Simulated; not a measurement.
**From formation energies to a reaction energy: HfB2W3**

All numbers below come from DFT PBE, scalar-relativistic, plane waves, PAW. Settings: cutoff 420 eV, Γ-centred meshes spaced at most about 0.3 Å⁻¹, and about 0.25 Å⁻¹ or finer for metals (2π included), Gaussian smearing. No spin polarisation.

Formation energies are uncorrected and refer to the elements' standard structures at the same level.

These are static total energies at zero pressure. Spin–orbit coupling, which can matter for Hf and W, is left out.

A trial structure of HfB2W3 (reached from: NdB2Rh3 type (P6/mmm); relaxed: space group P6/mmm (No. 191), a = 5.402 Å, c = 3.367 Å) has a formation energy of -0.065 eV/atom. At its composition the lowest mixture among the elements and 10 reference phases computed alike (others may be missing) consists of these:

```json
{"phase": "W (solid)", "source": "element", "ΔE_f (eV/atom)": "0.000"}
{"phase": "HfB2 (P6/mmm)", "source": "COD", "ΔE_f (eV/atom)": "-1.008"}
```

Problem. Write the balanced decomposition and find its energy per atom, per formula unit and per mole of formula units.

Solution. Balancing Hf, B and W gives HfB2W3 → 3 W + HfB2. The left side holds 6 atoms, and the products take 3/6 (W) and 3/6 (HfB2) of them. The mixture therefore lies at 3/6 × (0.000) + 3/6 × (-1.008) = -0.504 eV/atom. The reaction energy is -0.504 − (-0.065) = -0.439 eV/atom. Times 6 atoms that is -2.634 eV per HfB2W3, and times 96.485 it is -254 kJ per mole of HfB2W3. Decomposition is downhill, so the trial structure is unstable against this mixture.
